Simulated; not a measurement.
The relaxed structure here is a generated cell of HfSiO4: the first start was made by a random draw of sites in a space group, and the end was not matched to a known phase here, so it may be hypothetical.

A relaxed structure of HfSiO4. These are PBEsol (plane waves to 420 eV, PAW, scalar-relativistic) values and carry that method's errors.

```xyz
6
Lattice="3.5713 0.0000 0.0000 -1.7857 3.0928 0.0000 0.0000 0.0000 5.4360" Properties=species:S:1:pos:R:3 pbc="T T T"
Hf     0.0000     0.0000     2.7180
O      0.0000     2.0619     1.4819
O      1.7857     1.0309     1.4819
O      1.7857     1.0309     3.9541
O      0.0000     2.0619     3.9541
Si     0.0000     0.0000     0.0000
```

Q: Determine the symmetry and give the standard cell with its independent sites.

A: Space group P6/mmm (No. 191); a = 3.5713 Å, b = 3.5713 Å, c = 5.4360 Å, α = 90.00°, β = 90.00°, γ = 120.00°

| atom | site | symmetry | x | y | z |
|---|---|---|---|---|---|
| Hf | 1b | 6/mmm | 0.0000 | 0.0000 | 0.5000 |
| O | 4h | 3m. | 0.3333 | 0.6667 | 0.2726 |
| Si | 1a | 6/mmm | 0.0000 | 0.0000 | 0.0000 |

Q: Give the shortest distances between elements (the closest pairs, up to four, under 3.6 Å).

A: O–O 2.06 Å; Hf–O 2.40 Å; O–Si 2.54 Å; Hf–Si 2.72 Å.

```json
{
 "volume_per_atom": "10.01 Å³",
 "band_gap": "no gap (metallic)",
 "Density of states at the Fermi level": "about 0.36 states/eV/atom (0.05 eV Fermi–Dirac broadening, 15×15×9 k-mesh)"
}
```

No spin polarisation in the result. The d or f electrons are treated with no Hubbard U.

The run could not lose the symmetry of its start, so the end can be a saddle point.
